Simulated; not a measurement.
Input:

Input:
```yaml
crystal:
  lattice:
    - [0.0, 2.453177056, 2.453177056]
    - [2.453177056, 0.0, 2.453177056]
    - [2.453177056, 2.453177056, 0.0]
  atoms:
    - { symbol: Y, position: [0.0, 0.0, 0.0] }
    - { symbol: N, position: [0.5, 0.5, 0.5] }
kpoints:
  mp_grid: { grid: [10, 10, 10] }
basis: { xc_grid: 2 }
hamiltonian:
  xc: pbe
  pseudopotentials: { paw: { folder: ./paw }, kind: paw }
scf:
  occupations: { method: gaussian, width: 0.01 }
relax:
  f_tol: 0.01
  max_steps: 60
  cell: { stress_tol: 0.015 }
output: { eigenvalues: true }
```

Output (shortened):

```
Pseudopotential: Y, paw, valence charge 11
Pseudopotential: N, paw, valence charge 5
Functional definition: PBE
Crystal: 2 atoms, lattice volume = 29.527 Å³
Basis set: ecut = 420 eV, 561 PW (Γ), exchange–correlation on 48×48×48 points (8 copies of the dense FFT grid, shifted against one another)
Bands: 12, of which v1, the nominal top of the filled ones, is band 8 counted from 1 (7 counted from 0)
Symmetry: 48 space group operations
Space group: Fm-3m (ITA 225), of the structure as read, at distance tolerance 3.1e-5 Å
k-points: 47 of 1000
SCF iter   1: F=—  HF=-4236.230156 eV  |F-HF|=—  |Δ(HF+E_count)|=         —  Δρ=4.74e-2  dr2=9.18e-1  ethr=3.10e-3  ⟨swp⟩=5.7  Hψ=2964  notcnv=0
preconditioner: auto → none
SCF iter   2: F=—  HF=-4236.100126 eV  |F-HF|=—  |Δ(HF+E_count)|=   1.30e-1  Δρ=1.94e-2  dr2=1.00e-1  ethr=3.10e-3  ⟨swp⟩=2.1  Hψ=1108  notcnv=0
SCF iter   3: F=—  HF=-4236.102423 eV  |F-HF|=—  |Δ(HF+E_count)|=   2.30e-3  Δρ=3.75e-3  dr2=3.52e-3  ethr=6.26e-4  ⟨swp⟩=2.0  Hψ=739  notcnv=0
SCF iter   4: F=—  HF=-4236.102868 eV  |F-HF|=—  |Δ(HF+E_count)|=   4.45e-4  Δρ=3.75e-4  dr2=3.30e-5  ethr=2.20e-5  ⟨swp⟩=2.6  Hψ=887  notcnv=0
SCF iter   5: F=—  HF=-4236.102865 eV  |F-HF|=—  |Δ(HF+E_count)|=   3.31e-6  Δρ=9.94e-5  dr2=3.25e-6  ethr=2.06e-7  ⟨swp⟩=2.6  Hψ=872  notcnv=0
SCF iter   6: F=—  HF=-4236.102864 eV  |F-HF|=—  |Δ(HF+E_count)|=   3.88e-7  Δρ=4.15e-5  dr2=6.36e-7  ethr=2.03e-8  ⟨swp⟩=1.9  Hψ=664  notcnv=0
SCF iter   7: F=-4236.102864 eV  HF=-4236.102864 eV  |F-HF|=9.00e-9  |Δ(HF+E_count)|=   1.22e-7  Δρ=5.48e-6  dr2=1.05e-8  ethr=6.25e-10  ⟨swp⟩=3.0  Hψ=1978  notcnv=0
SCF 1 converged in 7 iterations: F = -4236.102864 eV  dr2 = 1.05e-8
relax step   1: F+E_penalty+E_count = -4236.10286416 eV  Δ(F+E_penalty+E_count) = +0.000e0 eV  max|allowed force component| = 0.0 eV/Å  Δτ_max = 0.0000 Å  P = -0.013 GPa  Ω = 29.527 Å³  (7 SCF iters, dr2 threshold 1.00e-7 eV, accepted)
Crystal: 2 atoms, lattice volume = 29.527 Å³
iter 1 solved again at ethr=5.88e-8 eV; its pass at ethr=3.10e-3 eV (dr2=9.41e-6 eV) is discarded
SCF iter   1: F=—  HF=-4236.102869 eV  |F-HF|=—  |Δ(HF+E_count)|=         —  Δρ=6.09e-6  dr2=1.32e-8  ethr=5.88e-8  ⟨swp⟩=3.1  Hψ=4807  notcnv=0
preconditioner: auto → none
SCF iter   2: F=—  HF=-4236.102864 eV  |F-HF|=—  |Δ(HF+E_count)|=   4.78e-6  Δρ=8.52e-7  dr2=1.89e-10  ethr=8.28e-11  ⟨swp⟩=2.4  Hψ=924  notcnv=0
SCF iter   3: F=—  HF=-4236.102864 eV  |F-HF|=—  |Δ(HF+E_count)|=  4.55e-12  Δρ=3.48e-7  dr2=1.59e-11  ethr=1.18e-12  ⟨swp⟩=2.5  Hψ=854  notcnv=0
iter 4 did not close the SCF: its close was put off for the readings that it lacked (scf_convergence_deferred on its scf_iter line)
SCF iter   4: F=-4236.102864 eV  HF=-4236.102864 eV  |F-HF|=2.73e-12  |Δ(HF+E_count)|=  7.28e-12  Δρ=6.52e-8  dr2=4.17e-13  ethr=1.00e-12  ⟨swp⟩=1.0  Hψ=564  notcnv=0
iter 5 did not close the SCF: its close was put off for the readings that it lacked (scf_convergence_deferred on its scf_iter line)
SCF iter   5: F=-4236.102864 eV  HF=-4236.102864 eV  |F-HF|=9.09e-13  |Δ(HF+E_count)|=  9.09e-13  Δρ=7.36e-9  dr2=6.82e-15  ethr=1.00e-12  ⟨swp⟩=1.0  Hψ=564  notcnv=0
iter 6 did not close the SCF: its close was put off for the readings that it lacked (scf_convergence_deferred on its scf_iter line)
SCF iter   6: F=-4236.102864 eV  HF=-4236.102864 eV  |F-HF|=0.00e0  |Δ(HF+E_count)|=  9.09e-13  Δρ=3.77e-9  dr2=4.14e-15  ethr=1.00e-12  ⟨swp⟩=1.0  Hψ=564  notcnv=0
iter 7 did not close the SCF: its close was put off for the readings that it lacked (scf_convergence_deferred on its scf_iter line)
SCF iter   7: F=-4236.102864 eV  HF=-4236.102864 eV  |F-HF|=0.00e0  |Δ(HF+E_count)|=  9.09e-13  Δρ=8.36e-10  dr2=2.28e-16  ethr=1.00e-12  ⟨swp⟩=1.0  Hψ=564  notcnv=0
SCF iter   8: F=-4236.102864 eV  HF=-4236.102864 eV  |F-HF|=0.00e0  |Δ(HF+E_count)|=    0.00e0  Δρ=2.85e-10  dr2=2.49e-17  ethr=1.00e-12  ⟨swp⟩=1.0  Hψ=1318  notcnv=0
SCF 2 converged in 8 iterations: F = -4236.102864 eV  dr2 = 2.49e-17
relax step   2: F+E_penalty+E_count = -4236.10286416 eV  Δ(F+E_penalty+E_count) = -6.834e-9 eV  max|allowed force component| = 0.0 eV/Å  Δτ_max = 0.0000 Å  P = -0.013 GPa  Ω = 29.527 Å³  stress off target by 1.32e-2 GPa  SCF on the basis re-selected at this …
basis re-selected at this cell: Δ(F+E_penalty+E_count) = -6.834e-9 eV, ΔP =  0.000 GPa vs the last step
the relaxation is at rest under the 48 symmetry operations that the run kept from its start: a minimum is not shown …
SCF converged after 8 iterations
Stability not checked: this state was not tested for a lower state beside it, because too few of the mixer's solves of this state at the end of the SCF gave a …
Free energy (F): -4236.102864 eV
Harris-Foulkes:  -4236.102864 eV  (|F-HF|=0.00e0)
Internal energy: -4236.102864 eV  (E = F + TS)
E sigma→0 (E₀):  -4236.102864 eV
Fermi energy:    11.976699 eV
--- Per-component energies (eV) ---
  E_band       = -51.791688
  E_kinetic    = 445.763618
  E_local      = -584.859651  (includes V_loc(G=0)·N_el)
  E_nonlocal   = 60.416412
  E_hartree    = 183.927790
  E_xc         = -240.397706
  E_vxc        = -283.872921  (∫ρ·V_xc dr)
  E_paw        = -2942.754942  (= ΣΔE_a)
  E_vpaw       = -57.095570  (= ΣTr[D̂ρ^β])
  E_aug_tail   = 0.000845  (compensation charges beyond the density's cutoff)
  E_ewald      = -1158.199230
  E_smearing   =  0.000000  (= −TS)
  E_closure    = 0.000000  (closes the sum)
  Σ components = -4236.102864   (vs F -4236.102864, Δ=0.00e0)
  [band-id]    e_kinetic+e_local+e_nonlocal+2·e_hartree+e_vxc+e_vpaw+e_augmentation_tail = -51.791688   (vs E_band -51.791688, Δ=2.67e-8)
--- Forces (eV/Å), atoms counted from 1 ---
  atom   1  Y      0.00000000     0.00000000     0.00000000
  atom   2  N      0.00000000     0.00000000     0.00000000
  max |Σ_I F_I| component: 0.0 eV/Å
--- Stress (GPa, compression-positive) ---
       -0.013245       0.000000       0.000000
        0.000000      -0.013245       0.000000
        0.000000       0.000000      -0.013245
  P = ⅓ Tr σ = -0.0132 GPa (-0.132 kbar)
--- Band table (eV; the first three rows and the last of 47) ---
  k-point 0: bands = ["-28.9719", "-8.6336", "-8.6336", "-8.6336", "-0.9912", "11.8730", "11.8730", "11.8730", "14.9988", "14.9988", "14.9988", "15.9433"]
  k-point 1: bands = ["-28.9612", "-8.7521", "-8.6415", "-8.6415", "-0.8243", "11.2518", "11.5380", "11.5380", "15.0733", "15.2411", "15.2411", "16.5223"]
  k-point 2: bands = ["-28.9328", "-9.0443", "-8.6620", "-8.6620", "-0.3978", "10.0591", "10.8588", "10.8588", "15.2918", "15.8848", "15.8848", "17.7307"]
  k-point 46: bands = ["-28.8210", "-9.2824", "-9.1269", "-9.0211", "-0.1481", "9.8902", "10.2913", "10.4200", "14.8821", "16.8424", "19.0560", "19.7128"]
--- Relaxed structure (1 steps of the walk, 1 accepted, 1 SCFs on fresh bases) ---
  F+E_penalty+E_count = -4236.10286416 eV   max|allowed force component| = 0.0 eV/Å   (the final SCF, on the basis selected at the relaxed cell)
  cell:  # Å, volume = 29.5268 Å³
    - [0.0, 2.453177056, 2.453177056]
    - [2.453177056, 0.0, 2.453177056]
    - [2.453177056, 2.453177056, 0.0]
  atoms:
    - { symbol: Y, position: [0.0, 0.0, 0.0] }
    - { symbol: N, position: [0.5, 0.5, 0.5] }
```

Cost: roughly 4 core-seconds on shared cores.

The PBE relaxation kept the symmetry of its start. The run is not spin-polarised. Spin–orbit coupling is left out wherever it is not named.

Potentials: the earlier of the program's two PAW sets.

The program is a plane-wave DFT code.
